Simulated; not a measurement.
In DFT-PBEsol with PAW potentials, YNbN3 in the cubic perovskite structure (Pm-3m) relaxes to a = 4.011 Å. Y has 12 nearest neighbours from 2.84 Å (cuboctahedral); Nb has 6 nearest neighbours from 2.01 Å (octahedral). Against the elements it lies at -0.82 eV/atom, with no fitted shifts.

Electronic character: metallic (no gap). Gap from PBEsol with spin–orbit coupling: none (metallic). The magnetic state found is non-magnetic (starting moments vanished).

The bulk modulus is 207 GPa. The relaxed-ion elastic constants in GPa are C11 = 431, C12 = 99.0, C44 = 55.2. The elastic constants imply a Debye temperature near 554 K. The highest mode at Γ lies at 20.78 THz.

The start of the workflow was typed in or built on a structure type; neither database checked (COD, Materials Project) lists it. Its standing as an ambient phase is unchecked. The cell was relaxed with PBEsol under the symmetry of its start. At this level the phase is dynamically unstable (imaginary phonons). The workflow began spin-polarised and lost its moments. As this level gives no gap, shear constants depend on the k-mesh and smearing (Fermi–Dirac, 0.1 eV here). As this level gives no gap, phonon frequencies hold no LO–TO term and depend on the k-mesh and smearing (Fermi–Dirac, 0.1 eV here). The references are the lowest solids computed at this level, not always the standard phases (solids in place of the gases). Spin–orbit coupling is left out wherever it is not named.

Potentials: the earlier of the program's two PAW sets. The files were generated under PBE; for other functionals the program regenerates the frozen cores, and for LDA and PBEsol the local potential too.
